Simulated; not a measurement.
MgAl$_{2}$O$_{4}$ (spinel, space group No. 227), DFT-PBEsol with PAW potentials: ε∞ = 3.11, cell volume 133.11 Å³. Infrared-active transverse modes:

```json
[
 {"ω_TO (cm⁻¹)": "295.4", "oscillator strength S_xx (e²/amu)": "0.08044"},
 {"ω_TO (cm⁻¹)": "469.4", "oscillator strength S_xx (e²/amu)": "2.529"},
 {"ω_TO (cm⁻¹)": "566.6", "oscillator strength S_xx (e²/amu)": "0.02217"},
 {"ω_TO (cm⁻¹)": "660.8", "oscillator strength S_xx (e²/amu)": "0.6960"}
]
```

Problem. Compute the static dielectric constant.

Solution. Each mode adds (4.921e7/V) S/ω²: 0.34, 4.24, 0.03, 0.59. So ε0 = 8.31.

Space group Fd-3m (spinel). The PBEsol relaxation kept the symmetry of its start; phonons on a q-mesh show no instability.

Potentials: the earlier of the program's two PAW sets. The files were generated under PBE; for other functionals the program regenerates the frozen cores, and for LDA and PBEsol the local potential too.
